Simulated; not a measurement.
Starting cell, ZrSe2 (CdI2 type):

```xyz
3
Lattice="3.7885 0.0000 0.0000 -1.8943 3.2810 0.0000 0.0000 0.0000 6.1821" Properties=species:S:1:pos:R:3 pbc="T T T"
Zr     0.0000     0.0000     0.0000
Se     0.0000     2.1873     1.5685
Se     1.8943     1.0937     4.6136
```

In this cell atom 2 (Se, nearest neighbour Zr at 2.692 Å; its periodic images, 3.8 Å or more away, move with it) is moved by u·(0.707, 0.707, 0.000) + v·(0.000, 0.000, 1.000); the rest is frozen.

Level of theory: r2SCAN+rVV10 (plane waves to 500 eV, PAW, scalar-relativistic). k mesh 8×8×5 (Γ-centred), Fermi-Dirac smearing 0.05 eV. Points where atoms come too close for the PAW data are left out (x in tables, blank in figures). As the smearing reaches across the gap at some points, energies and forces of such displacements shift with the k mesh and the smearing. Fu and Fv are the components of the force on the atom. ZrSe2 is run without spin polarisation. ZrSe2 was relaxed with its symmetry unable to fall. The last digit holds for this mesh only.

Changes of Fv (eV/Å) from the point u = 0.000 Å, v = 0.000 Å when one coordinate moves alone (two changes are said to add if the coupling is within 5 % of the smaller one, nearly so within 20 %):

```json
[
 {"point": "u = 0.000 Å, v = -0.890 Å", "change": "7.427"},
 {"point": "u = 0.000 Å, v = -0.445 Å", "change": "4.213"},
 {"point": "u = -0.890 Å, v = 0.000 Å", "change": "3.023"},
 {"point": "u = -0.445 Å, v = 0.000 Å", "change": "1.041"},
 {"point": "u = 0.445 Å, v = 0.000 Å", "change": "1.774"},
 {"point": "u = 0.000 Å, v = 0.445 Å", "change": "-3.222"},
 {"point": "u = 0.000 Å, v = 0.890 Å", "change": "-4.428"}
]
```

Task: What is the change at u = -0.445 Å, v = 0.890 Å, where both move, and how far is it from the sum?

Result: The sum of the single changes is 1.041 + (-4.428) = -3.387; the calculation gives -4.194, so the coupling contributes -0.807 (over 20 % of the smaller single change, not additive).

Task: Do the two effects add at u = 0.445 Å, v = 0.445 Å? Give the computed change.

Result: The sum of the single changes is 1.774 + (-3.222) = -1.448; the calculation gives -2.752, so the coupling contributes -1.304 (over 20 % of the smaller single change, not additive).

(A displaced cell: forces are minus the slopes of the energy, force constants its curvatures, and phonons follow from these.)
